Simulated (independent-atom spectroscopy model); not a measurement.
Calculated thin-foil intensities (RBEB ionisation, xraylib yields and rates) for an ideal detector. Only a fixed set of main lines is modelled (Kα, Kβ; from Sc Lℓ, Lη, Lα, Lβ1-4,6,15, Lγ1-3; from Gd Mα and Mβ, which are rough), and Siegbahn partners within 80 eV are merged at their weighted mean. Lines under 0.5 % are left out. Conditions: 200 keV beam, spectrum up to 20 keV.

Q: Every element of the compound shows at least one peak. Which elements are present, and in what ratio?

```
energy (keV)  relative intensity
       2.911               100.0
       3.054                56.4
       4.121                 2.0
       4.529                0.64
       4.649                52.2
       5.042                23.1
       5.062                 3.5
       5.143                 5.4
       5.384                 8.5
       5.792                 3.9
       6.069                 2.1
      10.871                 3.0
      12.500                 5.1
      12.651                45.1
      14.601                0.75
      15.191                 2.2
      15.226                10.3
      15.711                16.3
      15.931                 2.1
      18.405                 3.6
      18.734                0.58
      18.922                0.62
```

In this model the signal per atom, relative to the largest, is 1.00 for the peak at 2.911, 0.522 for the peak at 4.649.

A: LaAc. Assignments: 2.911 Ac Mα1,2, 3.054 Ac Mβ, 4.121 La Lℓ, 4.529 La Lη, 4.649 La Lα1,2, 5.042 La Lβ1, 5.062 La Lβ4, 5.143 La Lβ3, 5.384 La Lβ2,15, 5.792 La Lγ1, 6.069 La Lγ2,3, 10.871 Ac Lℓ, 12.500 Ac Lα2, 12.651 Ac Lα1, 14.601 Ac Lβ6, 15.191 Ac Lβ4, 15.226 Ac Lβ2,15, 15.711 Ac Lβ1, 15.931 Ac Lβ3, 18.405 Ac Lγ1, 18.734 Ac Lγ2, 18.922 Ac Lγ3. Intensity over signal per atom gives Ac 100.0/1.00 ≈ 100, La 52.2/0.522 ≈ 100, in the ratio 1 : 1.
